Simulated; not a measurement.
Values for one crystal, relaxed and computed with PBEsol in a plane-wave PAW code; other levels are named.

- Volume per atom: 10.89 Å³
- Band gap: 3.75 eV (smallest direct gap 3.76 eV)
- Dynamical stability on the path: stable (no imaginary branch)
- Young's modulus: 247 GPa
- Valence-band maximum: on the M–Γ line, 88 % of the way from M
- Zone-centre stability: no imaginary mode at Γ
- Pressure derivative B′: 3.6

Question: Which compound is it?
A. AlN, P4_2/mnm (Al on 4g, N on 4f)
B. BeSnN2, R-3m (Sn on 3b, Be on 3a, N on 6c)
C. AlP, P6_222 (Al on 3d, P on 3c)
D. AlBN2, chalcopyrite

Answer: A, AlN, P4_2/mnm (Al on 4g, N on 4f)

The start of the workflow was typed in or built on a structure type; neither database checked (COD, Materials Project) lists it. It is not the phase usual at ambient conditions (space group No. 186, 216). The PBEsol relaxation kept the symmetry of its start.

Potentials: the earlier of the program's two PAW sets. The files were generated under PBE; for other functionals the program regenerates the frozen cores, and for LDA and PBEsol the local potential too.
